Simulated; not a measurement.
TePt (Cmcm), relaxed with r²SCAN (plane waves, PAW): a = 3.982 Å, b = 10.790 Å, c = 3.889 Å, α = 90.00°, β = 90.00°, γ = 90.00°.

ΔH_f (eV/atom): -0.11

Question: The same phase is relaxed and computed with PBE in the same code. What are the cell and these values now?

Answer: a = 3.994 Å, b = 10.758 Å, c = 3.930 Å, α = β = γ = 90.00°.

* **ΔH_f (eV/atom)**: -0.12

Typed or built starts, not in the databases checked: TePt, Cmcm (Te on 4c, Pt on 4c). All cells were relaxed under the symmetry of their starts (and spin orders); stability against distortions was not tested throughout. Rows with no word on spin ran without spin polarisation. Spin–orbit coupling is left out wherever it is not named.

Potentials: the earlier of the program's two PAW sets.

The program is a plane-wave DFT code.

Formation energies count from the lowest solids of the elements computed at the same level, not from gases.
